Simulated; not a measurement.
The lowest calculated structure of Si3N4 and denser ones, each relaxed at zero pressure. Level of theory: PBEsol (plane waves to 420 eV, PAW, scalar-relativistic).

```csv
structure,E − E(first row) (eV/atom),V (Å³/atom)
"P6₃/m, hP14",0,10.47
"I-43d, cI28",0.084,9.60
"Fd-3m, cF56",0.078,8.29
```

Problem. Estimate from H = E + PV, with the volumes held at these values, the pressure at which each denser structure becomes favourable. Which of these comes first?

Solution. The enthalpies cross at P = ΔE / (−ΔV); 1 eV/Å³ is 160.2 GPa.
- Fd-3m, cF56: 0.078 / (10.47 − 8.29) × 160.2 ≈ 5.7 GPa
- I-43d, cI28: 0.084 / (10.47 − 9.60) × 160.2 ≈ 15 GPa

First among these: Fd-3m, cF56, near 5.7 GPa. This leaves out the compression of both phases, so the common tangent of the full E(V) curves can lie elsewhere, the more so the higher the pressure.

Each run could gain symmetry but not lose that of its start, so entries can be saddle points. From databases, or of a type measured for this composition: P6₃/m, hP14; I-43d, cI28; Fd-3m, cF56 is a generated cell of the spinel type, the structure of the known high-pressure phase γ-Si3N4. Static energies at zero pressure. The runs use different k-meshes, so differences are rounded accordingly. No spin polarisation in the result. Gaps of cells over 8 atoms come from the SCF mesh and high-symmetry points alone.
